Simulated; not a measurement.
**Computed properties of RbHoS$_{2}$**

RbHoS$_{2}$:
```
RbHoS2
1.0
    2.00683     1.15865     7.53164
   -2.00683     1.15865     7.53164
    0.00000    -2.31729     7.53164
Ho S Rb
1 2 1
Direct
  0.50000   0.50000   0.50000
  0.23059   0.23059   0.23059
  0.76941   0.76941   0.76941
  0.00000   0.00000   0.00000
```
Starting moments (μB, in the order of the atoms Ho S S Rb): 3.8 0.1 0.1 0.0.

Space group R-3m (No. 166); conventional cell a = 4.014 Å, b = 4.014 Å, c = 22.595 Å, α = 90.00°, β = 90.00°, γ = 120.00°.

Method: PBEsol in a plane-wave PAW code. The cell and atoms are relaxed at this level. Other levels are named where they apply.

### Cell and energy

```json
{
  "volume_per_atom": "26.27 Å³",
  "density": "4.97 g/cm³"
}
```

### Electronic structure

```json
{
  "band_gap": "0.55 eV (indirect)",
  "valence_band_maximum": "at Γ",
  "conduction_band_minimum": "at L (3 equivalent valleys)",
  "smallest_direct_gap_on_the_standard_path": "0.58 eV",
  "Weight of the conduction-edge state by species (Voronoi cells)": "Ho 99 %",
  "Hole effective mass, band 1 of 2 at the edge": "0.82 along x, 2.4 along z (mₑ)",
  "Hole effective mass, band 2 of 2 at the edge": "0.23 along x, 2.4 along z (mₑ)",
  "Weight of the valence-edge state by species (Voronoi cells)": "S 90 %, Ho 8 %"
}
```

### Magnetism

```json
{
  "magnetic_order": "ferromagnetic",
  "net_moment": "1.00 μB per atom"
}
```

### Dielectric response

```json
{
  "Electronic dielectric constant ε∞ (DFPT)": "6.97 (xx = yy), 4.48 (zz)",
  "Born charges (a third of the trace)": "Ho +3.21, S -2.27, Rb +1.34 e"
}
```

### Charges

```json
{
  "bader_charges": "Ho +1.76, S -1.26, Rb +0.77 e"
}
```

The measured cell (COD 4030786; 293 K, pressure taken as ambient) has 26.87 Å³ per atom; the computed volume differs by -2.2 %, which includes thermal expansion and zero-point motion.

The workflow started from an entry of the Crystallography Open Database (COD, 293 K). Whether it is the stable phase at ambient conditions was not checked. The PBEsol relaxation kept the symmetry of its start; its stability against distortions is not shown here. The final state is ferromagnetic, the only order run, not a proven ground state. The cell computed holds one magnetic atom, so no antiferromagnetic order was within reach. Caveat: open 4f shells can settle in a state that is not the lowest. No Hubbard U is applied. Scalar-relativistic: spin–orbit coupling is off unless named, which matters more the heavier the elements.

Potentials: the later of the program's two PAW sets.
